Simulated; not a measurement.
K2S:
```yaml
crystal:
  lattice:
    - [0.00000, 3.70317, 3.70317]
    - [3.70317, 0.00000, 3.70317]
    - [3.70317, 3.70317, 0.00000]
  atoms:
    - { symbol: K, position: [0.75000, 0.75000, 0.75000] }
    - { symbol: K, position: [0.25000, 0.25000, 0.25000] }
    - { symbol: S, position: [0.00000, 0.00000, 0.00000] }
```

Relaxed with r²SCAN. Special points in fractions of this cell's reciprocal vectors: Γ (0.000, 0.000, 0.000); X (0.500, 0.000, 0.500); U (0.625, 0.250, 0.625); K (0.375, 0.375, 0.750); L (0.500, 0.500, 0.500); W (0.500, 0.250, 0.750).

Question: List the band energies nearest the valence-band maximum at these points for r²SCAN in a plane-wave PAW code.

Answer: In eV from the valence-band maximum; about four levels below and three above (degenerate sets whole), none deeper than 8.9 eV; points with the same levels are listed once.

| k | below | above |
|---|---|---|
| Γ | -0.20 -0.20 -0.20 | 2.75 5.95 5.95 |
| X | -0.71 0.00 0.00 | 3.71 5.89 7.18 |
| U | -0.53 -0.20 -0.01 | 3.94 6.03 6.88 |
| L | -0.60 -0.07 -0.07 | 4.95 5.60 6.25 6.25 |
| W | -0.36 -0.36 -0.02 | 3.93 6.34 6.34 |

Space group Fm-3m (anti-fluorite). The r²SCAN relaxation kept the symmetry of its start; of distortions, only those at the zone centre were tested.

Potentials: the later of the program's two PAW sets.
